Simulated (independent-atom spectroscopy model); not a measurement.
# X-ray reflectivity of ZnSe / La₂O₃ / Ni / SiO₂ / GaN

Simulated: specular X-ray reflectivity by Parratt recursion with Névot-Croce roughness and Henke factors; no beam divergence or background; θ is the grazing angle of incidence, not 2θ. Photon energy 10000 eV; layers from the top.

| layer | density (g/cm³) | thickness (nm) | roughness of its top (nm) |
| --- | --- | --- | --- |
| ZnSe | 4.63 | 4.61 | 0.47 |
| La₂O₃ | 6 | 35 | 0.49 |
| Ni | 8.52 | 2.79 | 0.44 |
| SiO₂ | 2.04 | 3 | 0.7 |
| GaN | 6.15 | substrate | 0.12 |

(θ (°), log₁₀ R): (0.070, -0.02), (0.090, -0.03), (0.110, -0.03), (0.130, -0.04), (0.150, -0.05), (0.170, -0.07), (0.190, -0.08), (0.210, -0.11), (0.230, -0.15), (0.250, -0.25), (0.270, -0.56), (0.290, -0.88), (0.310, -1.45), (0.330, -1.39), (0.350, -1.53), (0.370, -3.21), (0.390, -1.63), (0.410, -1.83), (0.430, -2.66), (0.450, -1.81), (0.470, -1.86), (0.490, -2.51), (0.510, -2.02), (0.530, -1.85), (0.550, -2.27), (0.570, -2.51), (0.590, -1.99), (0.610, -2.03), (0.630, -2.68), (0.650, -2.56), (0.670, -2.12), (0.690, -2.26), (0.710, -3.08), (0.730, -2.78), (0.750, -2.36), (0.770, -2.52), (0.790, -3.48), (0.810, -3.15), (0.830, -2.68), (0.850, -2.84)

The reflectivity stays below one half from 0.27° on. Away from its ends the grid shows 8 minima deeper than 0.02 in log₁₀ R, and log₁₀ R is -2.8 at 0.85°. Above the critical angle this step would barely resolve the fastest fringes.
